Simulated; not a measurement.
Relaxed HgSe (zinc blende):

```
HgSe
1.0
    0.00000     3.06666     3.06666
    3.06666     0.00000     3.06666
    3.06666     3.06666     0.00000
Se Hg
1 1
Cartesian
  1.53333   1.53333   1.53333
  0.00000   0.00000   0.00000
```

All values below come from PBEsol (plane waves to 420 eV, PAW, scalar-relativistic). k mesh 8×8×8 (Γ-centred), Fermi-Dirac smearing 0.05 eV. With partly filled bands, energies and forces of such displacements shift with the k mesh and the smearing. At this level the bands of HgSe touch or barely overlap. HgSe was relaxed with its symmetry unable to fall. Spin-orbit coupling is left out, though Hg is heavy.

One atom of the cell was then moved (with its periodic images), all else fixed, and the forces (eV/Å) came out as:

```
atom      Fx      Fy      Fz
----  ------  ------  ------
Se1   -0.279  -0.279  -0.279
Hg2    0.279   0.279   0.279
```

With two atoms only their relative shift counts; take Se1 as fixed.

Task: Which atom was moved, and by which vector (Å)?

Result: Hg2, by (-0.16, -0.16, -0.16), 0.27 Å in all.

(For displaced atoms, the force is minus the slope of the energy, and its curvature is a force constant, which sets phonon frequencies.)
